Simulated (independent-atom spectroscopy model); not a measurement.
**HoZn₂: neutron scattering length density**

Material: HoZn₂, density 8.195 g/cm³ (from a cell in the Crystallography Open Database). Computed from tabulated neutron scattering lengths and cross sections; absorption goes as the wavelength, and magnetic scattering is left out. The tabulated length and coherent cross section of Ho come from different measurements.

Wavelength 4.75 Å.

```
Scattering length density                                : 3.30 × 10⁻⁶ Å⁻²
Critical q                                               : 0.0129 Å⁻¹
Absorption coefficient                                   : 2.95 cm⁻¹
Incoherent coefficient                                   : 0.00858 cm⁻¹
N × coherent cross section (no crystal structure)        : 0.270 cm⁻¹
1/e length, absorption and incoherent                    : 3.38 mm
X-ray scattering length density at Cu Kα (rₑNΣf₁, Henke) : 50.8 × 10⁻⁶ Å⁻²
```
